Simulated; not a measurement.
Relaxed hypothetical SiGe (wurtzite):

```xyz
4
Lattice="3.9040 0.0000 0.0000 -1.9520 3.3810 0.0000 0.0000 0.0000 6.4549" Properties=species:S:1:pos:R:3 pbc="T T T"
Ge     1.9520     1.1270     6.4521
Ge     0.0000     2.2540     3.2246
Si     1.9520     1.1270     4.0384
Si     0.0000     2.2540     0.8110
```

Method: r2SCAN (plane waves to 500 eV, PAW, scalar-relativistic). k mesh 8×8×4 (Γ-centred), Fermi-Dirac smearing 0.05 eV. SiGe was placed on the wurtzite prototype; in this space group it isn't among the measured cells at hand, so it is a hypothetical phase, unless it forms under other conditions. SiGe was relaxed with its symmetry unable to fall.

One atom of the cell was then moved (with its periodic images), all else fixed, and the forces (eV/Å) came out as:

```
atom      Fx      Fy      Fz
----  ------  ------  ------
Ge1   -2.373  -0.474  -0.362
Ge2   -0.060  -0.002  -0.011
Si3    0.159   0.006   0.058
Si4    2.274   0.470   0.315
```

Problem. Which atom was moved, and by which vector (Å)?

Solution. Ge1, by (0.19, 0.00, 0.00), 0.19 Å in all.

(A displaced cell: forces are minus the slopes of the energy, force constants its curvatures, and phonons follow from these.)
